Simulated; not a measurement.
Input:

Ni:
```yaml
crystal:
  lattice:
    - [2.44766, 0.00000, 0.00000]
    - [-1.22383, 2.11973, 0.00000]
    - [0.00000, 0.00000, 4.01621]
  atoms:
    - { symbol: Ni, position: [0.33333, 0.66667, 0.25000] }
    - { symbol: Ni, position: [0.66667, 0.33333, 0.75000] }
```

This is the PBEsol-relaxed structure; the run started spin-polarised and ended ferromagnetic. Cartesian axes are those of the cell as given.

Q: All from PBEsol in a plane-wave PAW code, unless another level is named. Predict the bulk modulus (Birch–Murnaghan fit).

A: 227 GPa.

Q: Give the elastic constants (relaxed ions, GPa).

A: C11 = 370, C12 = 172, C13 = 141, C33 = 402, C44 = 66.2.

Space group P6_3/mmc (hcp (Mg type)). The first step of the workflow began from a Materials Project structure, measured or hypothetical; the Crystallography Open Database files this formula in space group No. 194, but the cells were not matched. It is not the phase usual at ambient conditions (space group No. 225). The cell was relaxed with PBEsol under the symmetry of its start; its stability against distortions is not shown here. Magnetic state: ferromagnetic, chosen from 5 collinear starts compared on coarse meshes (ties went to the first, and starts can fall back to one state), not a proven ground state. As this level gives no gap, shear constants depend on the k-mesh and smearing (Fermi–Dirac, 0.1 eV here). On the denser mesh and wider smearing of the elastic run this cell carries a stress of 0.5 GPa.

Potentials: the earlier of the program's two PAW sets. The files were generated under PBE; for other functionals the program regenerates the frozen cores, and for LDA and PBEsol the local potential too.
